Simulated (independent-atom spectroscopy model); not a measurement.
**Electron backscattering and penetration of SiCu₂Te₃**

Material: SiCu₂Te₃, density 5.737 g/cm³ (from a DFT-relaxed cell). Simulated by single-scattering Monte Carlo in a thick homogeneous target (6000 tracks per energy, so values carry statistical noise): Dirac partial-wave elastic cross sections of free atoms and continuous slowing down by the Joy-Luo formula, without straggling or secondary electrons. Tracks are followed down to 3 % of the beam energy or 100 eV, whichever is larger.

Beam tilt 60° from the normal.

```csv
beam (keV),backscatter coefficient,mean exit energy / beam energy,depth holding 99 % of tracks (nm),median deposition depth (nm),radius holding 90 % of exits (nm)
3,0.52,0.75,82,19,51
7,0.55,0.79,280,71,170
15,0.56,0.80,960,250,550
```

Run: 0.59 s of CPU time on 1 thread of Intel(R) Xeon(R) Processor @ 2.60GHz (shared host), peak memory 0.87 GiB.
